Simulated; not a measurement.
The relaxed structure here is a generated cell of Ni: the first start was made by placing the elements on the sites of a structure type, and the end was not matched to a known phase here, so it may be hypothetical. Known forms of Ni include space group No. 225.

One stationary structure of Ni. Calculation: r2SCAN (plane waves to 500 eV, PAW, scalar-relativistic).

```xyz
2
Lattice="2.4468 0.0000 0.0000 -1.2234 2.1190 0.0000 0.0000 0.0000 4.0730" Properties=species:S:1:pos:R:3 pbc="T T T"
Ni     0.0000     1.4127     1.0183
Ni     1.2234     0.7063     3.0548
```

Determine the symmetry and give the standard cell with its independent sites.

Space group P6₃/mmc (No. 194); a = b = 2.4468 Å, c = 4.0730 Å, α = β = 90.00°, γ = 120.00°

```tsv
atom	site	symmetry	x	y	z
Ni	2c	-6m2	0.3333	0.6667	0.2500
```

This is the hcp (Mg type).

Give the shortest distances between elements (the closest pairs, up to four, under 3.6 Å).

Ni–Ni 2.45 Å.

| Quantity | Result |
|---|---|
| Volume per atom | 10.56 Å³ |
| Band gap | zero (metallic) |
| Density of states at the Fermi level | about 1.6 states/eV/atom (0.05 eV Fermi–Dirac broadening, 22×22×12 k-mesh) |
| Magnetic moment | net 0.71 μB/atom, ferromagnetic |

Spin state reached: ferromagnetic (net 0.71 μB/atom), from parallel starting moments; other spin orders were not run from this start. r2SCAN tends to overstate moments in metals.

The run could not lose the symmetry of its start; a randomly shaken copy of 4 atoms returns to this structure.

All atoms sit on sites fixed by symmetry, so only the cell could relax.
